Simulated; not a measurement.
AlN:
Space group Fm-3m (No. 225); a = 4.045 Å, b = 4.045 Å, c = 4.045 Å, α = 90.00°, β = 90.00°, γ = 90.00°

| atom | site | symmetry | x | y | z |
|---|---|---|---|---|---|
| Al | 4a | m-3m | 0.0000 | 0.0000 | 0.0000 |
| N | 4b | m-3m | 0.5000 | 0.5000 | 0.5000 |
(The calculation used a cell of 2 atoms; values per cell refer to that cell.)

Relaxed with PBEsol.

Give the optical modes at the zone centre with their infrared activity from DFPT, PBEsol in a plane-wave PAW code.

Transverse frequencies, without the LO–TO term; a row sums one degenerate level.

```json
[
 {"ω (cm⁻¹)": "463", "degeneracy": "3", "IR ((D/Å)²/amu)": "66.16", "activity": "IR", "symmetry": "T1u"}
]
```

How high does the top mode go among those that the LO–TO term moves?

875 cm⁻¹ for q along x.

This is a known high-pressure phase of the composition, computed here at zero pressure and temperature. The cell was relaxed with PBEsol under the symmetry of its start; whether a distortion lowers the energy is not shown. The volume moved by -16 % from the start of the relaxation.

Potentials: the earlier of the program's two PAW sets. The files were generated under PBE; for other functionals the program regenerates the frozen cores, and for LDA and PBEsol the local potential too.
